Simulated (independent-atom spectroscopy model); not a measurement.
## X-ray reflectivity of Fe / Si

Simulated: specular X-ray reflectivity by Parratt recursion with Névot-Croce roughness and Henke factors; no beam divergence or background; θ is the grazing angle of incidence, not 2θ. Photon energy 10000 eV; layers from the top.

```csv
layer,density (g/cm³),thickness (nm),roughness of its top (nm)
Fe,7.4,1.86,0.62
Si,2.33,substrate,0.62
```

(θ (°), log₁₀ R): (0.100, -0.03), (0.150, -0.06), (0.200, -0.61), (0.250, -1.02), (0.300, -1.27), (0.350, -1.47), (0.400, -1.64), (0.450, -1.79), (0.500, -1.94), (0.550, -2.07), (0.600, -2.20), (0.650, -2.33), (0.700, -2.46), (0.750, -2.59), (0.800, -2.72), (0.850, -2.86), (0.900, -2.99), (0.950, -3.13), (1.000, -3.27), (1.050, -3.41), (1.100, -3.56), (1.150, -3.71), (1.200, -3.87), (1.250, -4.03), (1.300, -4.21), (1.350, -4.38), (1.400, -4.57), (1.450, -4.76), (1.500, -4.97), (1.550, -5.18), (1.600, -5.41), (1.650, -5.66), (1.700, -5.92), (1.750, -6.20), (1.800, -6.51), (1.850, -6.82), (1.900, -7.11), (1.950, -7.32), (2.000, -7.39), (2.050, -7.38)

The reflectivity stays below one half from 0.2° on. Away from its ends the grid shows no minima deeper than 0.02 in log₁₀ R, and log₁₀ R is -7.4 at 2.05°.
